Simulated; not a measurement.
SnO2 (anatase, I4_1/amd) at seven volumes, DFT-LDA with PAW potentials, shape and atoms relaxed at each. One row is withheld.

| V (Å³/atom) | P (GPa) | gap on the k-mesh (eV) |
|---|---|---|
| 12.180 | 18.00 | 2.53 |
| 12.582 | 11.30 | 2.27 |
| 12.983 | 5.29 | 2.00 |
| 13.385 | 0.00 | 1.74 |
| 13.786 | -4.54 | 1.47 |
| 14.188 | -8.39 | 1.22 |
| 14.589 | ? | ? |

Q: Fit the shown pressures and predict the withheld one.

A: Third-order Birch–Murnaghan: P = (3/2)B₀(x^(7/2) − x^(5/2))[1 + (3/4)(B′ − 4)(x − 1)] with x = (V₀/V)^(2/3). Least squares on the six rows gives V₀ = 13.390 Å³/atom, B₀ = 161.6 GPa, B′ = 3.50. At V = 14.589, x = 0.9444 and P = -11.92 GPa. The run itself gave -11.62 GPa.

Q: Do the same for the gap.

A: A parabola in y = ln(V/V₀) gives E_g = 1.73 + (-8.7)y + (-3)y² eV; at y = 0.0858 that is 0.96 eV. The run gave 0.99 eV.

The workflow started from a Materials Project entry (that database holds measured and hypothetical structures alike); the Crystallography Open Database copy checked does not list it. It is not the phase usual at ambient conditions (space group No. 136). Symmetry was held in the LDA relaxation; its stability against distortions is not shown here. Scalar-relativistic: spin–orbit coupling is off unless named, which matters more the heavier the elements.

Potentials: the later of the program's two PAW sets.
